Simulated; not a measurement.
The relaxed structure here is a generated cell of Y2Si: the first start was made by placing the elements on the sites of a structure type, and the end was not matched to a known phase here, so it may be hypothetical.

The end point of a relaxation of Y2Si. Space group Pa-3 (No. 205). Calculation: r2SCAN (plane waves to 500 eV, PAW, scalar-relativistic).

```cif
data_Si4Y8
_chemical_formula_sum 'Si4 Y8'
_space_group_name_H-M_alt 'Pa-3'
_space_group_IT_number 205
_space_group_name_Hall '-P 2ac 2ab 3'
_cell_length_a 6.97011
_cell_length_b 6.97011
_cell_length_c 6.97011
_cell_angle_alpha 90.000
_cell_angle_beta 90.000
_cell_angle_gamma 90.000
loop_
_atom_site_label
_atom_site_type_symbol
_atom_site_symmetry_multiplicity
_atom_site_Wyckoff_symbol
_atom_site_fract_x
_atom_site_fract_y
_atom_site_fract_z
_atom_site_occupancy
Si1 Si 4 a 0.00000 0.00000 0.00000 1
Y1 Y 8 c 0.32841 0.32841 0.32841 1
```

Volume per atom: 28.22 Å³
Band gap: zero (metallic)
Density of states at the Fermi level: about 0.83 states/eV/atom (0.05 eV Fermi–Dirac broadening, 6×6×6 k-mesh)
Shortest distances: Si–Y 2.85 Å
k-mesh: 6×6×6

Band energies at high-symmetry points (eV from the Fermi level; labels of this space group; no spin-orbit coupling), from −5 eV up to 1.2 eV:

| point | energies |
|---|---|
| Γ | -3.62 -3.62 -3.62 -2.34 -2.34 -2.34 -1.93 -1.79 -1.79 -1.48 -1.48 -1.48 -0.95 -0.95 -0.95 -0.71 0.09 0.09 0.09 0.78 0.78 |
| X | -3.20 -3.20 -2.89 -2.89 -2.78 -2.78 -2.31 -2.31 -1.94 -1.94 -1.64 -1.64 -0.61 -0.61 -0.23 -0.23 0.27 0.27 0.73 0.73 0.87 0.87 1.08 1.08 |
| M | -3.26 -3.26 -3.26 -3.26 -2.40 -2.40 -2.40 -2.40 -1.76 -1.76 -1.76 -1.76 -0.37 -0.37 -0.37 -0.37 0.34 0.34 0.34 0.34 0.89 0.89 0.89 0.89 |
| R | -3.65 -3.65 -3.65 -3.65 -1.87 -1.87 -1.87 -1.87 -1.63 -1.63 -1.63 -1.63 -0.47 -0.47 -0.47 -0.47 -0.19 -0.19 -0.19 -0.19 0.91 0.91 0.91 0.91 |
| X1 | -3.20 -3.20 -2.89 -2.89 -2.78 -2.78 -2.31 -2.31 -1.94 -1.94 -1.64 -1.64 -0.61 -0.61 -0.23 -0.23 0.27 0.27 0.73 0.73 0.87 0.87 1.08 1.08 |

No spin polarisation in the result.

The run could not lose the symmetry of its start: the end is stationary, and may be a saddle point rather than a minimum.
